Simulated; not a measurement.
## N started in the widest void in wurtzite AlN, 97 atoms, charge +1

The calculation used DFT, PBEsol, PAW, plane waves.

Command:

```sh
dft run in.yaml --threads 2 --pin off --max-ram 30400MiB --runs-dir r --events-out ev --progress --plain --backend cuda --devices 0, --max-vram 18GiB
```

The input less its lattice and atoms:

```yaml
crystal:
  symmetry: { detect: false }
kpoints:
  mp_grid: { grid: [1, 1, 1], shift: [0.25, 0.25, 0.25] }
hamiltonian:
  xc: pbesol
total_charge: 1
scf:
  occupations: { method: fermi_dirac, width: 0.01 }
relax:
  f_tol: 0.03
  max_steps: 80
  escape_saddle: false
  adjacent_minimum: "off"
output:
  forces: true
  eigenvalues: true
  populations: true
  charged_corrections: { epsilon: 8.5 }
```

Start:

```
Al N
1.0
     9.34145    0.00000    0.00000
     0.00000   10.78657    0.00000
     0.00000    0.00000    9.96706
Al N
48 49
Direct
  0.16553 0.08302 0.24449
  0.17084 0.08514 0.74979
  0.99847 0.33265 0.24691
  0.99975 0.33340 0.74943
  0.50065 0.08455 0.24871
  0.49898 0.08289 0.75126
  0.33299 0.33256 0.25152
  0.33129 0.33246 0.74996
  0.16481 0.58144 0.24448
  0.16762 0.58470 0.74989
  0.99896 0.83186 0.24711
  0.99989 0.83230 0.74819
  0.82929 0.08384 0.24943
  0.83298 0.08479 0.75028
  0.66536 0.33159 0.24813
  0.66687 0.33327 0.74815
  0.50099 0.58453 0.24748
  0.49703 0.58677 0.75063
  0.33719 0.83223 0.24769
  0.33565 0.83240 0.75040
  0.83188 0.58280 0.24871
  0.83542 0.58128 0.74784
  0.66862 0.83364 0.25068
  0.66471 0.83447 0.74644
  0.00070 0.16328 0.49983
  0.99819 0.16645 0.99681
  0.33459 0.16475 0.49933
  0.33315 0.16707 0.99759
  0.16559 0.41769 0.49861
  0.16703 0.41649 0.99990
  0.00182 0.66792 0.49969
  0.99839 0.66705 0.99800
  0.66960 0.16778 0.49749
  0.66767 0.16634 0.00020
  0.49801 0.41474 0.50123
  0.50048 0.41793 0.99913
  0.33499 0.67006 0.49978
  0.33356 0.66911 0.99999
  0.16748 0.91393 0.49712
  0.16797 0.91607 0.99987
  0.83271 0.41603 0.49766
  0.83059 0.41757 0.99761
  0.66529 0.66517 0.49789
  0.66321 0.66577 0.99998
  0.49664 0.91437 0.49906
  0.50315 0.91522 0.99516
  0.83541 0.91918 0.50036
  0.83279 0.91488 0.99999
  0.00353 0.16613 0.19208
  0.00097 0.16767 0.68810
  0.33170 0.16789 0.18834
  0.33688 0.16813 0.68750
  0.16493 0.41624 0.19031
  0.16480 0.41583 0.68779
  0.00242 0.66737 0.18925
  0.99984 0.66344 0.69264
  0.66486 0.16559 0.18891
  0.66897 0.16846 0.68975
  0.50217 0.41922 0.18986
  0.50172 0.42002 0.68677
  0.33434 0.66874 0.19346
  0.33782 0.66944 0.69338
  0.17281 0.91302 0.18890
  0.16440 0.91734 0.69000
  0.83148 0.41712 0.18965
  0.83031 0.41680 0.68692
  0.66725 0.66203 0.18644
  0.66943 0.66362 0.69155
  0.50074 0.91656 0.18915
  0.50073 0.91857 0.69022
  0.83585 0.91846 0.19034
  0.83404 0.91925 0.69005
  0.16801 0.07925 0.43866
  0.16787 0.08073 0.93919
  0.99903 0.33309 0.43674
  0.00073 0.33242 0.93814
  0.49929 0.08412 0.43851
  0.49790 0.08364 0.94077
  0.33149 0.33359 0.43975
  0.33102 0.33100 0.93917
  0.16856 0.58170 0.44044
  0.16577 0.58335 0.93629
  0.00062 0.83242 0.43792
  0.00226 0.83232 0.93997
  0.83543 0.08258 0.43946
  0.82943 0.08046 0.93905
  0.66405 0.33161 0.44171
  0.66943 0.33608 0.93629
  0.49877 0.58178 0.43955
  0.50049 0.58367 0.94053
  0.33476 0.83032 0.43958
  0.33301 0.83599 0.94274
  0.83282 0.58291 0.43789
  0.83403 0.58518 0.94039
  0.66909 0.83230 0.43635
  0.67296 0.83160 0.93561
  0.66938 0.49817 0.59537
```

Steps:

```json
{"step": "start", "energy less the first (eV)": "0.000", "largest force component (eV/Å)": "1.773"}
{"step": "1", "energy less the first (eV)": "-1.175", "largest force component (eV/Å)": "1.454"}
{"step": "2", "energy less the first (eV)": "-2.041", "largest force component (eV/Å)": "2.115"}
{"step": "3", "energy less the first (eV)": "-2.611", "largest force component (eV/Å)": "1.672"}
{"step": "4", "energy less the first (eV)": "-3.218", "largest force component (eV/Å)": "1.129"}
{"step": "5", "energy less the first (eV)": "-3.601", "largest force component (eV/Å)": "2.634"}
{"step": "6", "energy less the first (eV)": "-4.075", "largest force component (eV/Å)": "0.906"}
{"step": "7", "energy less the first (eV)": "-4.406", "largest force component (eV/Å)": "1.130"}
{"step": "8", "energy less the first (eV)": "-4.677", "largest force component (eV/Å)": "0.651"}
{"step": "9", "energy less the first (eV)": "-4.728", "largest force component (eV/Å)": "1.349"}
{"step": "10", "energy less the first (eV)": "-4.812", "largest force component (eV/Å)": "0.518"}
{"step": "11", "energy less the first (eV)": "-4.875", "largest force component (eV/Å)": "0.404"}
{"step": "12", "energy less the first (eV)": "-4.907", "largest force component (eV/Å)": "0.204"}
{"step": "13", "energy less the first (eV)": "-4.930", "largest force component (eV/Å)": "0.227"}
{"step": "14", "energy less the first (eV)": "-4.943", "largest force component (eV/Å)": "0.205"}
{"step": "15", "energy less the first (eV)": "-4.949", "largest force component (eV/Å)": "0.301"}
{"step": "16", "energy less the first (eV)": "-4.958", "largest force component (eV/Å)": "0.145"}
{"step": "17", "energy less the first (eV)": "-4.960", "largest force component (eV/Å)": "0.098"}
{"step": "18", "energy less the first (eV)": "-4.963", "largest force component (eV/Å)": "0.055"}
{"step": "19", "energy less the first (eV)": "-4.964", "largest force component (eV/Å)": "0.040"}
{"step": "20", "energy less the first (eV)": "-4.964", "largest force component (eV/Å)": "0.022"}
```

End:

```xyz
97
Lattice="9.3414 0.0000 0.0000 0.0000 10.7866 0.0000 0.0000 0.0000 9.9671" Properties=species:S:1:pos:R:3 pbc="T T T"
Al    1.5563    0.9016    2.4810
Al    1.5974    0.8444    7.4647
Al    0.0071    3.5934    2.4391
Al    0.1887    3.4214    7.5578
Al    4.6583    0.9039    2.4741
Al    4.6318    0.8849    7.4637
Al    3.1033    3.6041    2.4792
Al    3.0910    3.6024    7.4565
Al    1.5514    6.3067    2.4837
Al    1.5318    6.2999    7.4631
Al    9.3351    9.0055    2.4815
Al    0.0064    9.0266    7.4552
Al    7.7769    0.9037    2.4802
Al    7.8000    0.8916    7.4585
Al    6.1834    3.5829    2.4265
Al    6.0234    3.4795    7.4943
Al    4.6590    6.3042    2.4785
Al    4.6512    6.3272    7.4575
Al    3.1060    8.9943    2.4766
Al    3.1073    8.9730    7.4596
Al    7.7764    6.3262    2.4366
Al    7.7192    6.5892    7.5523
Al    6.2170    9.0075    2.4799
Al    6.1841    9.0726    7.4662
Al    9.3380    1.8022    4.9708
Al    0.0010    1.7733    0.0054
Al    3.1057    1.8049    4.9582
Al    3.1088    1.8068    9.9591
Al    1.5383    4.5044    4.9516
Al    1.5673    4.5167    0.0030
Al    9.3322    7.2055    4.9556
Al    0.0113    7.2158    9.9656
Al    6.2167    1.7946    4.9482
Al    6.2276    1.7850    9.9475
Al    4.6535    4.5084    4.9468
Al    4.6514    4.5192    9.9463
Al    3.1032    7.1991    4.9666
Al    3.1035    7.2015    9.9540
Al    1.5549    9.8927    4.9593
Al    1.5566    9.8898    9.9597
Al    7.7065    4.4699    4.7117
Al    7.7818    4.5083    9.9552
Al    6.2164    7.2085    4.9714
Al    6.1925    7.2240    0.0020
Al    4.6562    9.8939    4.9573
Al    4.6559    9.9008    9.9609
Al    7.7747    9.8965    4.9648
Al    7.7790    9.8972    9.9569
N     9.3366    1.7939    1.8909
N     0.0590    1.7036    6.8767
N     3.1064    1.8118    1.8886
N     3.1100    1.8141    6.8686
N     1.5546    4.5116    1.8888
N     1.5392    4.4967    6.8671
N     0.0017    7.2084    1.8860
N     9.3264    7.2192    6.8693
N     6.2194    1.7923    1.8671
N     6.2072    1.7611    6.8652
N     4.6499    4.5095    1.8664
N     4.6343    4.5131    6.8624
N     3.1050    7.1972    1.8873
N     3.0866    7.1828    6.8685
N     1.5512    9.8941    1.8897
N     1.5712    9.8650    6.8610
N     7.7661    4.5005    1.8944
N     7.9697    3.8855    6.6226
N     6.2088    7.2094    1.8884
N     6.1513    7.3131    6.8771
N     4.6582    9.8974    1.8888
N     4.6296    9.9124    6.8608
N     7.7781    9.8970    1.8890
N     7.7746    9.8959    6.8704
N     1.5526    0.9056    4.3775
N     1.5630    0.8991    9.3662
N     9.3414    3.6023    4.3393
N     0.0052    3.5930    9.4006
N     4.6590    0.9029    4.3741
N     4.6620    0.9121    9.3591
N     3.0957    3.6074    4.3812
N     3.1060    3.6044    9.3531
N     1.5447    6.3014    4.3861
N     1.5454    6.2997    9.3610
N     9.3329    9.0016    4.3818
N     9.3355    9.0017    9.3576
N     7.7783    0.9119    4.3832
N     7.7848    0.9073    9.3564
N     6.1524    3.5666    4.3113
N     6.2292    3.6082    9.3373
N     4.6652    6.3012    4.3824
N     4.6617    6.3055    9.3555
N     3.1060    8.9896    4.3749
N     3.1092    8.9931    9.3620
N     7.7830    6.3211    4.3367
N     7.7713    6.3190    9.3941
N     6.2190    9.0030    4.3766
N     6.2167    9.0148    9.3675
N     7.3522    5.0163    6.5992
```

The run converged.

Time: 2.1 min of wall time on one NVIDIA H100 with 2 processor threads, on a host shared with other runs; peak host memory 1.4 GiB.

**Question.** How much energy did the relaxation gain, and which atom moved most?

**Answer.** 4.96 eV in 20 steps, from a start with small random displacements (neighbours that lie too close to an added atom are first pushed off); atom 97 (N) moved 1.33 Å, the median atom 0.04 Å (drift of the whole cell removed).

The run had no spin, and a state with a moment may lie lower. The one k point has no symmetry partners, which can distort the end along one axis.
